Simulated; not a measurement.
A run. Input:

Input:
```yaml
crystal:
  lattice:
    - [-4.4428547725, 4.4428547725, 4.4428547725]
    - [4.4428547725, -4.4428547725, 4.4428547725]
    - [4.4428547725, 4.4428547725, -4.4428547725]
  atoms:
    - { symbol: Al, position: [0.5, 0.5, 0.5] }
    - { symbol: Al, position: [0.5, 0.0, 0.0] }
    - { symbol: Al, position: [0.0, 0.0, 0.5] }
    - { symbol: Al, position: [0.0, 0.5, 0.0] }
    - { symbol: Al, position: [0.25, 0.7122521606, 0.4622521606] }
    - { symbol: Al, position: [0.75, 0.7877478394, 0.0377478394] }
    - { symbol: Al, position: [0.4622521606, 0.25, 0.7122521606] }
    - { symbol: Al, position: [0.0377478394, 0.75, 0.7877478394] }
    - { symbol: Al, position: [0.7122521606, 0.4622521606, 0.25] }
    - { symbol: Al, position: [0.7877478394, 0.0377478394, 0.75] }
    - { symbol: Al, position: [0.75, 0.2877478394, 0.5377478394] }
    - { symbol: Al, position: [0.25, 0.2122521606, 0.9622521606] }
    - { symbol: Al, position: [0.5377478394, 0.75, 0.2877478394] }
    - { symbol: Al, position: [0.9622521606, 0.25, 0.2122521606] }
    - { symbol: Al, position: [0.2877478394, 0.5377478394, 0.75] }
    - { symbol: Al, position: [0.2122521606, 0.9622521606, 0.25] }
    - { symbol: O, position: [0.545826899, 0.7752523042, 0.5488275102] }
    - { symbol: O, position: [0.726424794, 0.9969993888, 0.9511724898] }
    - { symbol: O, position: [0.773575206, 0.7247476958, 0.2705745948] }
    - { symbol: O, position: [0.954173101, 0.5030006112, 0.2294254052] }
    - { symbol: O, position: [0.5488275102, 0.545826899, 0.7752523042] }
    - { symbol: O, position: [0.9511724898, 0.726424794, 0.9969993888] }
    - { symbol: O, position: [0.2705745948, 0.773575206, 0.7247476958] }
    - { symbol: O, position: [0.2294254052, 0.954173101, 0.5030006112] }
    - { symbol: O, position: [0.7752523042, 0.5488275102, 0.545826899] }
    - { symbol: O, position: [0.9969993888, 0.9511724898, 0.726424794] }
    - { symbol: O, position: [0.7247476958, 0.2705745948, 0.773575206] }
    - { symbol: O, position: [0.5030006112, 0.2294254052, 0.954173101] }
    - { symbol: O, position: [0.454173101, 0.2247476958, 0.4511724898] }
    - { symbol: O, position: [0.273575206, 0.0030006112, 0.0488275102] }
    - { symbol: O, position: [0.226424794, 0.2752523042, 0.7294254052] }
    - { symbol: O, position: [0.045826899, 0.4969993888, 0.7705745948] }
    - { symbol: O, position: [0.4511724898, 0.454173101, 0.2247476958] }
    - { symbol: O, position: [0.0488275102, 0.273575206, 0.0030006112] }
    - { symbol: O, position: [0.7294254052, 0.226424794, 0.2752523042] }
    - { symbol: O, position: [0.7705745948, 0.045826899, 0.4969993888] }
    - { symbol: O, position: [0.2247476958, 0.4511724898, 0.454173101] }
    - { symbol: O, position: [0.0030006112, 0.0488275102, 0.273575206] }
    - { symbol: O, position: [0.2752523042, 0.7294254052, 0.226424794] }
    - { symbol: O, position: [0.4969993888, 0.7705745948, 0.045826899] }
kpoints:
  mp_grid: { grid: [5, 5, 5] }
  band_path:
    path:
      - [[0.0, 0.0, 0.0], [0.5, -0.5, 0.5], [0.0, 0.0, 0.5], [0.0, 0.0, 0.0], [0.25, 0.25, 0.25], [0.5, -0.5, 0.5]]  # Γ-H-N-Γ-P-H
      - [[0.25, 0.25, 0.25], [0.0, 0.0, 0.5]]  # P-N
      - [VBM, CBM]
    npoints: 10
hamiltonian:
  xc: r2scan
  pseudopotentials: { kind: paw }
scf:
  n_extra_bands: 40
  convergence: { dr2_threshold: 0.0000000001 }
  occupations: { method: fixed }
checkpoint: { write: static.run }
output:
  forces: true
  stress: true
  eigenvalues: true
  cutoff_correction: 700 eV
  dos:
    e_range: [-15.0, 12.0]
    de: 0.05
    nscf_kmesh: { grid: [7, 7, 7] }
    projected: { site_lists: { cell: [Al, O] } }
```

Output (shortened):

```
Pseudopotential: Al, paw, valence charge 3
Pseudopotential: O, paw, valence charge 6
Functional definition: r2SCAN
Crystal: 40 atoms, lattice volume = 350.789 Å³
Basis set: ecut = 500 eV, 8853 PW (Γ), exchange–correlation on 240×240×240 points (64 copies of the dense FFT grid, shifted against one another)
Bands: 136, of which v1, the nominal top of the filled ones, is band 96 counted from 1 (95 counted from 0)
Symmetry: 24 space group operations
Space group: Ia-3 (ITA 206), of the structure as read, at distance tolerance 7.1e-5 Å
k-points: 11 of 125
SCF iter   1: F=—  HF=-22358.788225 eV  |F-HF|=—  |Δ(HF+E_count)|=         —  Δρ=8.49e-3  dr2=2.40e-1  dr2_τ=2.56e0  ethr=1.77e-3  ⟨swp⟩=5.0  Hψ=5571  notcnv=0  defer=396
preconditioner: auto → Resta (q_TF=auto, 2.468 Å⁻¹)
SCF iter   2: F=—  HF=-22360.923042 eV  |F-HF|=—  |Δ(HF+E_count)|=    2.13e0  Δρ=5.88e-3  dr2=8.88e-2  dr2_τ=4.54e-3  ethr=1.25e-4  ⟨swp⟩=3.0  Hψ=2858  notcnv=0  defer=415
SCF iter   3: F=—  HF=-22360.911274 eV  |F-HF|=—  |Δ(HF+E_count)|=   1.18e-2  Δρ=1.62e-3  dr2=6.36e-3  dr2_τ=5.85e-4  ethr=4.62e-5  ⟨swp⟩=2.8  Hψ=1969  notcnv=0  defer=415
SCF iter   4: F=—  HF=-22360.911043 eV  |F-HF|=—  |Δ(HF+E_count)|=   2.31e-4  Δρ=5.88e-4  dr2=1.29e-3  dr2_τ=9.21e-5  ethr=3.31e-6  ⟨swp⟩=2.0  Hψ=2222  notcnv=0  defer=416
SCF iter   5: F=—  HF=-22360.910803 eV  |F-HF|=—  |Δ(HF+E_count)|=   2.40e-4  Δρ=1.69e-4  dr2=1.09e-4  dr2_τ=3.25e-6  ethr=6.73e-7  ⟨swp⟩=2.9  Hψ=2532  notcnv=0  defer=415
SCF iter   6: F=—  HF=-22360.910773 eV  |F-HF|=—  |Δ(HF+E_count)|=   2.95e-5  Δρ=3.30e-5  dr2=4.37e-6  dr2_τ=8.81e-8  ethr=5.65e-8  ⟨swp⟩=3.0  Hψ=2492  notcnv=0  defer=359
SCF iter   7: F=—  HF=-22360.911222 eV  |F-HF|=—  |Δ(HF+E_count)|=   4.49e-4  Δρ=2.49e-6  dr2=2.81e-8  dr2_τ=1.18e-9  ethr=2.28e-9  ⟨swp⟩=2.9  Hψ=2657  notcnv=0  defer=356
SCF iter   8: F=-22360.911222 eV  HF=-22360.911222 eV  |F-HF|=1.46e-11  |Δ(HF+E_count)|=   5.50e-9  Δρ=1.60e-7  dr2=8.54e-11  dr2_τ=1.13e-11  ethr=1.00e-12  ⟨swp⟩=16.2  Hψ=11485  notcnv=0
SCF 1 converged in 8 iterations: F = -22360.911222 eV  dr2 = 8.54e-11
NSCF: frozen V_eff on 18 k-points
NSCF: frozen V_eff on 18 k-points
NSCF: frozen V_eff on 18 k-points
NSCF: frozen V_eff on 18 k-points
NSCF: frozen V_eff on 18 k-points
NSCF: frozen V_eff on 5 k-points
NSCF: frozen V_eff on 2 k-points
NSCF: frozen V_eff on 18 k-points
NSCF: frozen V_eff on 18 k-points
NSCF: frozen V_eff on 11 k-points
NSCF: frozen V_eff on 15 k-points
NSCF: frozen V_eff on 18 k-points
NSCF: frozen V_eff on 13 k-points
NSCF: frozen V_eff on 13 k-points
NSCF: frozen V_eff on 18 k-points
NSCF: frozen V_eff on 5 k-points
NSCF: frozen V_eff on 5 k-points
NSCF: frozen V_eff on 73 k-points
NSCF: frozen V_eff on 24 k-points
SCF converged after 8 iterations
Free energy (F): -22360.911222 eV
Harris-Foulkes:  -22360.911222 eV  (|F-HF|=1.46e-11)
Internal energy: -22360.911222 eV  (E = F + TS)
E sigma→0 (E₀):  -22360.911222 eV
Estimated correction to a cutoff of 700 eV: -0.092856 eV
Fermi energy:    7.022426 eV
--- Per-component energies (eV) ---
  E_band       = 87.880760
  E_kinetic    = 4771.139831
  E_local      = -8286.080865  (includes V_loc(G=0)·N_el)
  E_nonlocal   = 1272.235160
  E_hartree    = 3109.396947
  E_xc         = -2404.530045
  E_vxc        = -3115.535842  (∫ρ·V_xc dr)
  E_paw        = -11425.406359  (= ΣΔE_a)
  E_vpaw       = -962.061919  (= ΣTr[D̂ρ^β])
  E_aug_tail   = 0.026019  (compensation charges beyond the density's cutoff)
  E_vtau       = 189.364637  (kinetic-family band-sum trace: ∫τ·v_τ [+ j·A + Jᵃ·Aᵃ] dr)
  E_ewald      = -9395.963599
  E_core_change = -1.728311  (= ΣΔE_core)
  E_smearing   =  0.000000  (= −TS)
  E_closure    =  0.000000  (closes the sum)
  Σ components = -22360.911222   (vs F -22360.911222, Δ=0.00e0)
  [band-id]    e_kinetic+e_local+e_nonlocal+2·e_hartree+e_vxc+e_vpaw+e_augmentation_tail+e_vtau = 87.880915   (vs E_band 87.880760, Δ=1.56e-4)
--- Forces (eV/Å), atoms counted from 1 ---
  atom   1  Al     0.00000000     0.00000000     0.00000000
  atom   2  Al     0.00000000     0.00000000     0.00000000
  atom   3  Al     0.00000000     0.00000000     0.00000000
  atom   4  Al     0.00000000     0.00000000     0.00000000
  atom   5  Al    -0.00013653     0.00000000     0.00000000
  atom   6  Al     0.00013653     0.00000000     0.00000000
  atom   7  Al     0.00000000    -0.00013653     0.00000000
  atom   8  Al     0.00000000     0.00013653     0.00000000
  atom   9  Al     0.00000000     0.00000000    -0.00013653
  atom  10  Al     0.00000000     0.00000000     0.00013653
  atom  11  Al     0.00013653     0.00000000     0.00000000
  atom  12  Al    -0.00013653     0.00000000     0.00000000
  atom  13  Al     0.00000000     0.00013653     0.00000000
  atom  14  Al     0.00000000    -0.00013653     0.00000000
  atom  15  Al     0.00000000     0.00000000     0.00013653
  atom  16  Al     0.00000000     0.00000000    -0.00013653
  atom  17  O     -0.00024450    -0.00020995    -0.00013795
  atom  18  O      0.00024450     0.00020995    -0.00013795
  atom  19  O      0.00024450    -0.00020995     0.00013795
  atom  20  O     -0.00024450     0.00020995     0.00013795
  atom  21  O     -0.00013795    -0.00024450    -0.00020995
  atom  22  O     -0.00013795     0.00024450     0.00020995
  atom  23  O      0.00013795     0.00024450    -0.00020995
  atom  24  O      0.00013795    -0.00024450     0.00020995
  atom  25  O     -0.00020995    -0.00013795    -0.00024450
  atom  26  O      0.00020995    -0.00013795     0.00024450
  atom  27  O     -0.00020995     0.00013795     0.00024450
  atom  28  O      0.00020995     0.00013795    -0.00024450
  atom  29  O      0.00024450     0.00020995     0.00013795
  atom  30  O     -0.00024450    -0.00020995     0.00013795
  atom  31  O     -0.00024450     0.00020995    -0.00013795
  atom  32  O      0.00024450    -0.00020995    -0.00013795
  atom  33  O      0.00013795     0.00024450     0.00020995
  atom  34  O      0.00013795    -0.00024450    -0.00020995
  atom  35  O     -0.00013795    -0.00024450     0.00020995
  atom  36  O     -0.00013795     0.00024450    -0.00020995
  atom  37  O      0.00020995     0.00013795     0.00024450
  atom  38  O     -0.00020995     0.00013795    -0.00024450
  atom  39  O      0.00020995    -0.00013795    -0.00024450
  atom  40  O     -0.00020995    -0.00013795     0.00024450
  max |Σ_I F_I| component: 6.23e-19 eV/Å
--- Stress (GPa, compression-positive) ---
       -0.000030       0.000000       0.000000
        0.000000      -0.000030       0.000000
        0.000000       0.000000      -0.000030
  P = ⅓ Tr σ =  0.0000 GPa ( 0.000 kbar)
--- Band table (eV; the first three rows and the last of 11) ---
  k-point 0: bands = ["-13.0953", "-11.7272", "-11.7272", "-11.5863", "-11.5863", "-11.5863", "-11.5215", "-11.5215", "-11.5215", "-11.2402", "-11.2402", "-11.2402", "-10.9951", "-10.9951", "-10.9951", "-10.5692", "-10.3030", "-10.3030", "-10.0861", …
  k-point 1: bands = ["-13.0164", "-12.0053", "-11.8499", "-11.7901", "-11.6982", "-11.6089", "-11.4447", "-11.3952", "-11.2648", "-11.1601", "-11.1244", "-11.0386", "-11.0335", "-11.0174", "-10.9533", "-10.4746", "-10.3897", "-10.3330", "-10.2135", …
  k-point 2: bands = ["-12.7873", "-12.4331", "-11.9412", "-11.9232", "-11.7293", "-11.7036", "-11.3000", "-11.2841", "-11.1838", "-11.1520", "-10.9716", "-10.9639", "-10.9275", "-10.9114", "-10.7149", "-10.5511", "-10.4705", "-10.4577", "-10.2686", …
  k-point 10: bands = ["-12.5049", "-12.2319", "-12.2295", "-12.1267", "-12.1247", "-11.8966", "-11.1272", "-11.1231", "-11.0943", "-11.0585", "-10.8666", "-10.8357", "-10.8013", "-10.8004", "-10.6966", "-10.6409", "-10.6072", "-10.5578", "-10.2261", …
```

Cost: roughly 22 core-minutes on shared cores.

A made-up cell: these elements were put on the sites of a structure type; the Crystallography Open Database copy checked does not list it. It is not the phase usual at ambient conditions (space group No. 167). The cell was relaxed with r²SCAN under the symmetry of its start; of distortions, only those at the zone centre were tested.

Potentials: the later of the program's two PAW sets.

The program is a plane-wave DFT code.
